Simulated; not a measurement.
Q: Free-standing sheets of Bi2TeSe2, P-3m1 layer (Te in the middle plane, Se outside) and TiGe2N4, MA2Z4 (octahedral core, outer Z over the far inner Z)-type layer are relaxed with plane-wave PAW r²SCAN+D4, and their levels computed with HSE06. Aligned at the vacuum level, what band offsets and what type of junction result?

A: Bi2TeSe2: VBM -6.34, CBM -4.69 eV; TiGe2N4: VBM -6.88, CBM -5.02 eV. Valence offset 0.54 eV (Bi2TeSe2 higher), conduction offset 0.33 eV (TiGe2N4 lower): type II (staggered).

Mismatch of the primitive lattice constants: 4.226 against 3.041 Å, 39.0 %.

Natural alignment of Kohn–Sham levels: no interface dipole, strain or quasiparticle shift.

All cells were relaxed under the symmetry of their starts (and spin orders); stability against distortions was not tested throughout. Rows with no word on spin ran without spin polarisation. Scalar-relativistic: spin–orbit coupling is off. In Bi2TeSe2 it is strong and can lower the Bi-derived conduction edge by as much as the conduction offset found here, so the staggered type holds only for these scalar-relativistic levels and may change with the coupling on. Constructed layers (a layer type filled with these elements): TiGe2N4, MA2Z4 (octahedral core, outer Z over the far inner Z)-type layer.

Potentials: the later of the program's two PAW sets.

Edges and masses are those of Kohn–Sham bands, whose gap is no quasiparticle gap.
